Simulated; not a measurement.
TeMo (CsCl type, Pm-3m) at seven volumes, PBEsol (plane waves, PAW), scaled uniformly. One row is withheld.

| V (Å³/atom) | P (GPa) |
|---|---|
| 16.279 | ? |
| 16.815 | 12.40 |
| 17.352 | 5.65 |
| 17.889 | 0.00 |
| 18.425 | -4.79 |
| 18.962 | -8.88 |
| 19.499 | -12.32 |

Task: Fit the shown pressures and predict the withheld one.

Result: P = (3/2)B₀(x^(7/2) − x^(5/2))[1 + (3/4)(B′ − 4)(x − 1)] with x = (V₀/V)^(2/3). Least squares on the six rows gives V₀ = 17.888 Å³/atom, B₀ = 174 GPa, B′ = 4.56. At V = 16.279, x = 1.0649 and P = 20.35 GPa. The run itself gave 20.42 GPa.

The start of the workflow was typed in or built on a structure type; neither database checked (COD, Materials Project) lists it. Whether it is the stable phase at ambient conditions was not checked. The PBEsol relaxation kept the symmetry of its start; of distortions, only those at the zone centre were tested. No spin polarisation was allowed. Its formation energy is positive at this level, so the cell may be metastable or incomplete. Spin–orbit coupling is left out wherever it is not named.

Potentials: the earlier of the program's two PAW sets. The files were generated under PBE; for other functionals the program regenerates the frozen cores, and for LDA and PBEsol the local potential too.
